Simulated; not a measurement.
CoF₂:
```yaml
crystal:
  lattice:
    - [3.29745, -3.29745, 0.00000]
    - [3.29745, 3.29745, 0.00000]
    - [0.00000, 0.00000, 3.18501]
  atoms:
    - { symbol: Co, position: [0.00000, 0.00000, 0.00000] }
    - { symbol: Co, position: [0.50000, 0.50000, 0.50000] }
    - { symbol: F, position: [0.69612, 0.69612, 0.00000] }
    - { symbol: F, position: [0.30388, 0.30388, 0.00000] }
    - { symbol: F, position: [0.80388, 0.19612, 0.50000] }
    - { symbol: F, position: [0.19612, 0.80388, 0.50000] }
```
The run is spin-polarised; directions of the spins, atom by atom: ↑ ↓ 0 0 0 0.

Relaxed with the unnamed program at the r²SCAN level (PAW). Indices refer to the conventional cell of P4_2/mnm, a = b = 4.663 Å, c = 3.185 Å, α = β = γ = 90.00°.

Problem. Simulate the powder diffraction pattern (Cu Kα, λ = 1.54184 Å; lines above 1 %) up to 2θ = 90°.

Solution. Simulated powder pattern, Cu Kα, λ = 1.54184 Å (kinematic, ideal powder, no thermal factors, no anomalous dispersion; the 30 strongest lines at most, above 1 %, up to 2θ = 90°):

| 2θ (°) | d (Å) | I/Imax (%) | hkl |
|---|---|---|---|
| 27.04 | 3.297 | 100 | (110) |
| 34.09 | 2.630 | 58 | (101) |
| 38.61 | 2.332 | 8.5 | (200) |
| 39.33 | 2.291 | 19 | (111) |
| 43.39 | 2.085 | 6.0 | (210) |
| 52.44 | 1.745 | 67 | (211) |
| 55.76 | 1.649 | 19 | (220) |
| 57.91 | 1.593 | 11 | (002) |
| 63.04 | 1.475 | 9.9 | (310) |
| 65.04 | 1.434 | 14 | (112) |
| 66.99 | 1.397 | 24 | (301) |
| 70.35 | 1.338 | 1.3 | (311) |
| 71.78 | 1.315 | 3.2 | (202) |
| 75.05 | 1.266 | 1.5 | (212) |
| 80.08 | 1.198 | 5.8 | (321) |
| 82.79 | 1.166 | 3.6 | (400) |
| 84.60 | 1.145 | 9.5 | (222) |
| 85.94 | 1.131 | 1.1 | (410) |
| 89.08 | 1.099 | 4.5 | (330) |

The workflow started from a Materials Project entry (that database holds measured and hypothetical structures alike); the Crystallography Open Database files this formula in space group No. 136, but the cells were not matched. Its standing as an ambient phase is unchecked. The cell was relaxed with r²SCAN under the symmetry of its start, as lowered by the spin order; its stability against distortions is not shown here. Spin order of the final state: antiferromagnetic, chosen from 2 collinear starts compared on coarse meshes (ties went to the first, and starts can fall back to one state), not a proven ground state. Other orbital occupations within this spin state were not tried. No Hubbard U is applied. Point labels and valley counts follow the cell and symmetry of the run, lower than the named group.

Potentials: the later of the program's two PAW sets.
